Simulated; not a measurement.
BeO:
```cif
data_Be2O2
_chemical_formula_sum 'Be2 O2'
_space_group_name_H-M_alt 'P 1'
_space_group_IT_number 1
_cell_length_a 2.66480
_cell_length_b 2.66480
_cell_length_c 4.32949
_cell_angle_alpha 90.000
_cell_angle_beta 90.000
_cell_angle_gamma 120.000
loop_
_space_group_symop_operation_xyz
  'x, y, z'
loop_
_atom_site_label
_atom_site_type_symbol
_atom_site_fract_x
_atom_site_fract_y
_atom_site_fract_z
_atom_site_occupancy
Be1 Be 0.33333 0.66667 0.99998 1
Be2 Be 0.66667 0.33333 0.49998 1
O1 O 0.33333 0.66667 0.37752 1
O2 O 0.66667 0.33333 0.87752 1
```

Relaxed with LDA.

Problem. Give the optical modes at the zone centre with their infrared and Raman activity from DFPT, LDA in a plane-wave PAW code.

Solution. Transverse frequencies, without the LO–TO term; a row sums one degenerate level.

| ω (cm⁻¹) | degeneracy | IR ((D/Å)²/amu) | Raman (Å⁴/amu) | activity | symmetry |
|---|---|---|---|---|---|
| 330 | 2 | 0.00 | 0 | silent | E2 |
| 719 | 1 | 26.85 | 2.9 | IR+Raman | A1 |
| 721 | 2 | 0.00 | 1.8 | Raman | E2 |
| 723 | 1 | 0.00 | 0 | silent | B1 |
| 759 | 2 | 50.18 | 1.1 | IR+Raman | E1 |
| 895 | 1 | 0.00 | 0 | silent | B1 |

Problem. How high does the top mode go among those that the LO–TO term moves?

Solution. 1108 cm⁻¹ for q along x, 1108 cm⁻¹ for q along y, 1096 cm⁻¹ for q along z.

Space group P6_3mc (wurtzite). Symmetry was held in the LDA relaxation; phonons on a q-mesh show no instability.

Potentials: the earlier of the program's two PAW sets. The files were generated under PBE; for other functionals the program regenerates the frozen cores, and for LDA and PBEsol the local potential too.
